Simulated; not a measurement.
Relaxed-ion elastic tensor of HfTe (CsCl type, Pm-3m) in GPa (Voigt order), PBEsol in a plane-wave PAW code; density 11.92 g/cm³, 21.32 Å³ per atom.

```tsv
	1	2	3	4	5	6
1	254	50.9	50.9	0.0	0.0	0.0
2	50.9	254	50.9	0.0	0.0	0.0
3	50.9	50.9	254	0.0	0.0	0.0
4	0.0	0.0	0.0	91.8	0.0	0.0
5	0.0	0.0	0.0	0.0	91.8	0.0
6	0.0	0.0	0.0	0.0	0.0	91.8
```

Question: Is the crystal mechanically stable?

Answer: Yes: the smallest eigenvalue of C is 91.8 GPa.

Question: Work out the Voigt, Reuss and Hill averages.

Answer: K_V = 119, K_R = 119, K_H = 119; G_V = 95.7, G_R = 95.5, G_H = 95.6 GPa.

Question: Give Young's modulus, Poisson's ratio, Pugh's ratio and the universal anisotropy index.

Answer: E = 9KG/(3K + G) = 226 GPa; ν = 0.18; K/G = 1.24 (brittle by the Pugh limit of 1.75); A_U = 5G_V/G_R + K_V/K_R − 6 = 0.01.

Question: Estimate the sound speeds and the Debye temperature.

Answer: v_l = √((K + 4G/3)/ρ) = 4540 m/s, v_t = √(G/ρ) = 2830 m/s, mean 3120 m/s; Θ = (h/k)(3n/4πV)^(1/3) v_m = 335 K.

Question: Give the Zener ratio and Young's modulus along [100], [110] and [111].

Answer: A = 2C44/(C11 − C12) = 0.90; 1/E = S11 − 2(S11 − S12 − S44/2)Γ with Γ = 0, 1/4, 1/3 gives 237, 223, 219 GPa.

A made-up cell: these elements were put on the sites of a structure type; neither database checked (COD, Materials Project) lists it. Whether it is the stable phase at ambient conditions was not checked. The PBEsol relaxation kept the symmetry of its start; of distortions, only those at the zone centre were tested. The run is not spin-polarised. As this level gives no gap, shear constants depend on the k-mesh and smearing (Fermi–Dirac, 0.1 eV here). Spin–orbit coupling is left out wherever it is not named.

Potentials: the earlier of the program's two PAW sets. The files were generated under PBE; for other functionals the program regenerates the frozen cores, and for LDA and PBEsol the local potential too.
